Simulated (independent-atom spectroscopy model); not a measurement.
Calculated: angle-resolved photoelectron peak ratio of a uniform film on a substrate, with effective attenuation lengths from TPP-2M inelastic mean free paths (nominal band gaps) corrected for elastic scattering by the single-scattering albedo, Dirac-Hartree-Slater cross sections, magic-angle geometry in the dipole approximation. Angles are from the surface normal. Film SiO₂ (2.1 g/cm³) on SrTiO₃ (5.12 g/cm³), photon energy 1486.7 eV, peaks Si 2s (film) and Ti 2p3/2 (substrate).

Attenuation lengths: 3.50 nm for the film peak in the film, 2.81 nm for the substrate peak in the film and 1.69 nm in the substrate.

Question: The model is R = R∞·[1 − exp(−d/(L_f cos θ))]/exp(−d/(L_s cos θ)), with L_f and L_s the lengths of the film and substrate peaks in the film, and R∞ = 0.4873 the ratio of the two bulk signals. How thick is the film?

```
emission angle (°)  film/substrate ratio
                 0                0.0656
                10                0.0667
                20                0.0702
                30                0.0768
                40                0.0881
                45                0.0964
                50                 0.107
                55                 0.123
```

Answer: d = 0.43 nm. At normal emission 1 − exp(−d/L_f) = 0.115 and exp(−d/L_s) = 0.858, which gives R ≈ 0.0656.
